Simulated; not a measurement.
Unnamed-code input:

Unnamed-code input:
```yaml
crystal:
  lattice:
    - [2.8685028243, 0.0, 0.0]
    - [-1.4342514121, 2.4841963167, 0.0]
    - [0.0, 0.0, 25.5102219899]
  atoms:
    - { symbol: Al, position: [0.3333333333, 0.6666666667, 0.8625359338] }
    - { symbol: Al, position: [0.6666666667, 0.3333333333, 0.9538739349] }
    - { symbol: Al, position: [0.3333333333, 0.6666666667, 0.0461260651] }
    - { symbol: Al, position: [0.6666666667, 0.3333333333, 0.1374640662] }
    - { symbol: Al, position: [0.0, 0.0, 0.2280829646] }
    - { symbol: Al, position: [0.3333333333, 0.6666666667, 0.3187404707] }
    - { symbol: Al, position: [0.6666666667, 0.3333333333, 0.4093337995] }
    - { symbol: Al, position: [0.0, 0.0, 0.5] }
    - { symbol: Al, position: [0.3333333333, 0.6666666667, 0.5906662005] }
    - { symbol: Al, position: [0.6666666667, 0.3333333333, 0.6812595293] }
    - { symbol: Al, position: [0.0, 0.0, 0.7719170354] }
kpoints:
  mp_grid: { grid: [16, 16, 2] }
basis: { xc_grid: 2 }
hamiltonian:
  xc: pbe
  pseudopotentials: { kind: paw }
scf:
  occupations: { method: gaussian, width: 0.1 }
relax:
  f_tol: 0.01
  max_steps: 60
  cell: { stress_tol: 0.015 }
output: { eigenvalues: true }
```

Output (shortened):

```
Relaxation: its limit of steps is 60 (relax.max_steps)
Pseudopotentials: kind: paw
Pseudopotential: Al, paw, valence charge 3
Functional definition: PBE
Crystal: 11 atoms, lattice volume = 181.784 Å³
Basis set: ecut = 420 eV, 3565 PW (Γ), exchange–correlation on 40×40×360 points (8 copies of the dense FFT grid, shifted against one another)
Bands: 28, of which v1, the nominal top of the filled ones, is band 17 counted from 1 (16 counted from 0)
Symmetry: 12 space group operations
Space group: P-3m1 (ITA 164), of the structure as read, at distance tolerance 5.7e-5 Å
k-points: 60 of 512
Initial wavefunctions: pseudopotential atomic-orbital guess
Eigensolver: davidson
Functional: x = pbe(κ = 0.804, μ = 0.2195149727645171), c = pbe(β = 0.06672455060314922)
all-band conjugate gradients solve this SCF's bands
SCF 1 converged in 6 iterations: F = -5912.495635 eV  dr2 = 2.02e-8
relax step   1: F+E_penalty+E_count = -5912.49563460 eV  Δ(F+E_penalty+E_count) = +0.000e0 eV  max|allowed force component| = 1.129e-2 eV/Å  Δτ_max = 0.0000 Å  P = +0.013 GPa  Ω = 181.784 Å³  (6 SCF iters, dr2 threshold 1.00e-7 eV, accepted)
density extrapolation: transplant  |δρ|_rms = 2.192e-2 e/Å³  SAD shift = 1.322e-3 e/Å³
Crystal: 11 atoms, lattice volume = 181.701 Å³
Basis set: ecut = 420 eV, 3567 PW (Γ), exchange–correlation on 40×40×360 points (8 copies of the dense FFT grid, shifted against one another)
Initial density: handed on by an earlier stage of this run
Initial wavefunctions: those handed on with the density
SCF 2 converged in 5 iterations: F = -5912.506171 eV  dr2 = 2.10e-9
relax step   2: F+E_penalty+E_count = -5912.50617145 eV  Δ(F+E_penalty+E_count) = -1.054e-2 eV  max|allowed force component| = 4.984e-3 eV/Å  Δτ_max = 0.0034 Å  P = +0.043 GPa  Ω = 181.701 Å³  energy of the carried Pulay correction = +3.678e-5 eV  (5 SCF …
density extrapolation: transplant  |δρ|_rms = 2.192e-2 e/Å³  SAD shift = 2.286e-4 e/Å³
Crystal: 11 atoms, lattice volume = 181.845 Å³
SCF 3 converged in 5 iterations: F = -5912.506194 eV  dr2 = 7.81e-10
relax step   3: F+E_penalty+E_count = -5912.50619381 eV  Δ(F+E_penalty+E_count) = -2.236e-5 eV  max|allowed force component| = 2.775e-3 eV/Å  Δτ_max = 0.0020 Å  P = -0.019 GPa  Ω = 181.845 Å³  energy of the carried Pulay correction = -2.708e-5 eV  (5 SCF …
density extrapolation: transplant  |δρ|_rms = 2.191e-2 e/Å³  SAD shift = 7.520e-5 e/Å³
Crystal: 11 atoms, lattice volume = 181.810 Å³
SCF 4 converged in 4 iterations: F = -5912.506229 eV  dr2 = 1.97e-9
relax step   4: F+E_penalty+E_count = -5912.50622942 eV  Δ(F+E_penalty+E_count) = -3.560e-5 eV  max|allowed force component| = 5.053e-4 eV/Å  Δτ_max = 0.0003 Å  P = -0.002 GPa  Ω = 181.810 Å³  energy of the carried Pulay correction = -1.140e-5 eV  (4 SCF …
Crystal: 11 atoms, lattice volume = 181.810 Å³
Initial wavefunctions: pseudopotential atomic-orbital guess (no wavefunctions were taken with the density)
SCF 5 converged in 5 iterations: F = -5912.506405 eV  dr2 = 1.00e-12
relax step   5: F+E_penalty+E_count = -5912.50640497 eV  Δ(F+E_penalty+E_count) = -1.756e-4 eV  max|allowed force component| = 5.104e-4 eV/Å  Δτ_max = 0.0000 Å  P = -0.001 GPa  Ω = 181.810 Å³  stress off target by 1.54e-2 GPa  SCF on the basis re-selected at …
density extrapolation: transplant  |δρ|_rms = 2.191e-2 e/Å³  SAD shift = 4.032e-5 e/Å³
Crystal: 11 atoms, lattice volume = 181.810 Å³
SCF 6 converged in 5 iterations: F = -5912.506409 eV  dr2 = 3.47e-11
relax step   6: F+E_penalty+E_count = -5912.50640940 eV  Δ(F+E_penalty+E_count) = -4.432e-6 eV  max|allowed force component| = 1.422e-4 eV/Å  Δτ_max = 0.0003 Å  P = -0.001 GPa  Ω = 181.810 Å³  energy of the carried Pulay correction = +4.385e-7 eV  (5 SCF …
Crystal: 11 atoms, lattice volume = 181.810 Å³
SCF 7 converged in 7 iterations: F = -5912.506399 eV  dr2 = 3.35e-12
relax step   7: F+E_penalty+E_count = -5912.50639861 eV  Δ(F+E_penalty+E_count) = +1.080e-5 eV  max|allowed force component| = 1.430e-4 eV/Å  Δτ_max = 0.0000 Å  P = -0.001 GPa  Ω = 181.810 Å³  stress off target by 1.72e-3 GPa  SCF on the basis re-selected at …
SCF converged after 7 iterations
Free energy (F): -5912.506399 eV
Harris-Foulkes:  -5912.506399 eV  (|F-HF|=2.73e-12)
Internal energy: -5912.485530 eV  (E = F + TS)
E sigma→0 (E₀):  -5912.495964 eV
Entropy (-TS):   -0.020869 eV (-1.897 meV/atom)
Fermi energy:    7.936330 eV
--- Per-component energies (eV) ---
  E_band       = 115.831119
  E_kinetic    = 250.037127
  E_local      = 108.257837  (includes V_loc(G=0)·N_el)
  E_nonlocal   = 113.623359
  E_hartree    = 1.248870
  E_xc         = -436.926323
  E_vxc        = -318.351526  (∫ρ·V_xc dr)
  E_paw        = -5140.667208  (= ΣΔE_a)
  E_vpaw       = -40.233392  (= ΣTr[D̂ρ^β])
  E_aug_tail   = -0.000024  (compensation charges beyond the density's cutoff)
  E_ewald      = -808.059166
  E_smearing   = -0.020869  (= −TS)
  E_closure    =  0.000000  (closes the sum)
  Σ components = -5912.506399   (vs F -5912.506399, Δ=0.00e0)
--- Forces (eV/Å), atoms counted from 1 ---
  atom   1  Al     0.00000000     0.00000000     0.00007820
  atom   2  Al     0.00000000     0.00000000     0.00001881
  atom   3  Al     0.00000000     0.00000000    -0.00001881
  atom   4  Al     0.00000000     0.00000000    -0.00007820
  atom   5  Al     0.00000000     0.00000000     0.00007576
  atom   6  Al     0.00000000     0.00000000     0.00005650
  atom   7  Al     0.00000000     0.00000000    -0.00014302
  atom   8  Al     0.00000000     0.00000000     0.00000000
  atom   9  Al     0.00000000     0.00000000     0.00014302
  atom  10  Al     0.00000000     0.00000000    -0.00005650
  atom  11  Al     0.00000000     0.00000000    -0.00007576
  max |Σ_I F_I| component: 1.66e-17 eV/Å
--- Stress (GPa, compression-positive) ---
       -0.000010       0.000000       0.000000
        0.000000      -0.000010       0.000000
        0.000000       0.000000      -0.001722
  P = ⅓ Tr σ = -0.0006 GPa (-0.006 kbar)
  The stress holds the Pulay correction. Without it, at fixed plane waves, as pw.x and ABINIT print it: P = -0.0721 GPa
  The stress includes an estimate of the error left by incomplete SCF convergence (largest component  0.0000 GPa; it does not cover the PAW one-centre terms).
--- Band table (eV; the first three rows and the last of 60) ---
  k-point 0: bands = ["-3.1937", "-2.9853", "-2.9495", "-2.3107", "-2.2989", "-1.2079", "-1.2074", "0.3066", "0.3235", "2.2380", "2.2617", "4.5765", "4.5998", "7.2947", "7.3082", "10.3725", "10.3726", "13.7595", "13.7601", "17.3414", "17.3668", "18.7480", …
  k-point 1: bands = ["-3.1549", "-3.1173", "-2.7024", "-2.6789", "-1.8102", "-1.8101", "-0.5030", "-0.4945", "1.2208", "1.2433", "3.3011", "3.4394", "5.8887", "5.9078", "8.7911", "8.7975", "12.0301", "12.0310", "15.5425", "15.5471", "18.7836", "18.7836", …
  k-point 2: bands = ["-3.0989", "-2.8907", "-2.8549", "-2.2165", "-2.2047", "-1.1144", "-1.1140", "0.3990", "0.4160", "2.3291", "2.3527", "4.6659", "4.6893", "7.3809", "7.3945", "10.4516", "10.4537", "13.8178", "13.8276", "16.8375", "16.9846", "17.0382", …
  k-point 59: bands = ["3.7752", "3.8094", "4.1969", "4.2156", "4.9871", "4.9928", "5.1924", "5.1977", "5.2012", "5.2573", "5.5746", "5.6115", "5.6721", "5.6798", "6.1508", "6.1759", "6.3491", "6.4241", "6.4520", "6.4808", "7.2174", "7.7262", "7.9234", …
  band table: 28 of 28 bands, residual norms ≤ 1.0e-3 eV
--- Relaxed structure (5 steps of the walk, 5 accepted, 2 SCFs on fresh bases) ---
  F+E_penalty+E_count = -5912.50639861 eV   max|allowed force component| = 1.430e-4 eV/Å   (the final SCF, on the basis selected at the relaxed cell)
to start a new deck from the relaxed geometry:
  cell:  # Å, volume = 181.8103 Å³
    - [2.850816652137741, -2.8689641651307438e-11, 1.3647048525935077e-18]
    - [-1.4254083260440247, 2.4688796422973334, -6.823524262967514e-19]
    - [1.2136618254384006e-17, 0.0, 25.831484389426294]
  atoms:
    - { symbol: Al, position: [0.33333333333333337, 0.6666666666666667, 0.8626202775128569] }
    - { symbol: Al, position: [0.6666666666666665, 0.33333333333333337, 0.9539265705939767] }
    - { symbol: Al, position: [0.33333333333333337, 0.6666666666666667, 0.04607342940602335] }
    - { symbol: Al, position: [0.6666666666666665, 0.33333333333333337, 0.13737972248714317] }
    - { symbol: Al, position: [-1.2749254010557103e-19, 0.0, 0.22788927475700538] }
    - { symbol: Al, position: [0.33333333333333337, 0.6666666666666667, 0.3186205124650311] }
    - { symbol: Al, position: [0.6666666666666665, 0.33333333333333337, 0.4093029445682519] }
    - { symbol: Al, position: [0.0, 0.0, 0.5] }
    - { symbol: Al, position: [0.33333333333333337, 0.6666666666666667, 0.5906970554317482] }
    - { symbol: Al, position: [0.6666666666666665, 0.33333333333333337, 0.6813794875349689] }
    - { symbol: Al, position: [1.2749254010557257e-19, 0.0, 0.7721107252429944] }
```

Cost: about 2.1 core-minutes (a rough figure) on shared cores.

The start of the workflow was typed in or built on a structure type; neither database checked (COD, Materials Project) lists it. It is a hypothetical cell of eleven close-packed layers, stacked as in fcc aluminium but for one stacking fault per cell. It is not the phase usual at ambient conditions (space group No. 225). The cell was relaxed at one k-mesh and one smearing width, to which the shape of aluminium cells is sensitive, so the small departure of c/a from ideal close packing may be numerical. The PBE relaxation kept the symmetry of its start; its stability against distortions is not shown here.

Potentials: the later of the program's two PAW sets.

The unnamed code is a plane-wave DFT program.
